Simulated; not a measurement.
A starting guess for RuC:

```xyz
2
Lattice="2.6739 0.0000 0.0000 0.0000 2.6739 0.0000 0.0000 0.0000 2.6739" Properties=species:S:1:pos:R:3 pbc="T T T"
Ru     0.0000     0.0000     0.0000
C      1.3370     1.3370     1.3370
```

What pressure does DFT-PBE with PAW potentials find here?

-5.3 GPa.

Cell and atoms are relaxed under the start's symmetry. What changes?

The volume shrinks by 1.6 % and the energy changes by -3 meV/atom; space group Pm-3m. Structure at the end of this first relaxation, on a coarse k-mesh:
```xyz
2
Lattice="2.6597 0.0000 0.0000 0.0000 2.6597 0.0000 0.0000 0.0000 2.6597" Properties=species:S:1:pos:R:3 pbc="T T T"
Ru     0.0000     0.0000     0.0000
C      1.3298     1.3298     1.3298
```

The cell is a constructed one: a structure type filled with these elements; neither database checked (COD, Materials Project) lists it. Whether it is the stable phase at ambient conditions was not checked. The cell was relaxed with PBE under the symmetry of its start; whether a distortion lowers the energy is not shown. The run is not spin-polarised.

Potentials: the later of the program's two PAW sets.
